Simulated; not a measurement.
Relaxed candidate structures of GePd:

A. Pnma (No. 62), oP8; a = 5.775 Å, b = 3.563 Å, c = 6.275 Å, α = 90.00°, β = 90.00°, γ = 90.00°; Pd 4c (0.003, 0.250, 0.191); Ge 4c (0.186, 0.250, 0.578)

B. Pmmm (No. 47), oP4; a = 4.6341 Å, b = 4.8369 Å, c = 5.0988 Å, α = 90.00°, β = 90.00°, γ = 90.00°; Ge 1e (0.000, 0.500, 0.000); Ge 1a (0.000, 0.000, 0.000); Pd 1h (0.500, 0.500, 0.500); Pd 1f (0.500, 0.500, 0.000)

C. P6/mmm (No. 191), hP6, AFLOW prototype AB_hP6_191_f_ad (B35, as in CoSn); a = b = 5.540 Å, c = 3.997 Å, α = β = 90.00°, γ = 120.00°; Pd 3f (0.000, 0.500, 0.000); Ge 1a (0.000, 0.000, 0.000); Ge 2d (0.333, 0.667, 0.500)

D. Fm-3m (No. 225), cF8, rock salt type; a = 5.1661 Å, b = 5.1661 Å, c = 5.1661 Å, α = 90.00°, β = 90.00°, γ = 90.00°; Ge 4a (0.000, 0.000, 0.000); Pd 4b (0.500, 0.500, 0.500)

E. P6₃/mmc (No. 194), hP4, NiAs type; a = b = 3.693 Å, c = 5.703 Å, α = β = 90.00°, γ = 120.00°; Pd 2a (0.000, 0.000, 0.000); Ge 2c (0.333, 0.667, 0.250)

F. P6₃/mmc (No. 194), hP8, AFLOW prototype AB_hP8_194_ad_f (B_i, as in TiAs); a = b = 3.5048 Å, c = 12.7677 Å, α = β = 90.00°, γ = 120.00°; Pd 4f (0.333, 0.667, 0.134); Ge 2a (0.000, 0.000, 0.000); Ge 2d (0.667, 0.333, 0.250)

Problem. Put the candidates in order of energy per atom, lowest first, for r2SCAN (plane waves to 500 eV, PAW, scalar-relativistic).

Solution. A (reference, the lowest of the structures calculated here), E (+0.10 eV/atom), F (+0.23 eV/atom), C (+0.28 eV/atom), D (+0.37 eV/atom), B (+1.49 eV/atom)

Each run could gain symmetry but not lose that of its start, so entries can be saddle points. All of these are generated cells (placed on structure types, drawn at random, substituted or restacked). A is of the MnP type, the known structure of PdGe. Static energies at zero pressure. No spin polarisation in the result. A magnetic state may lie lower.
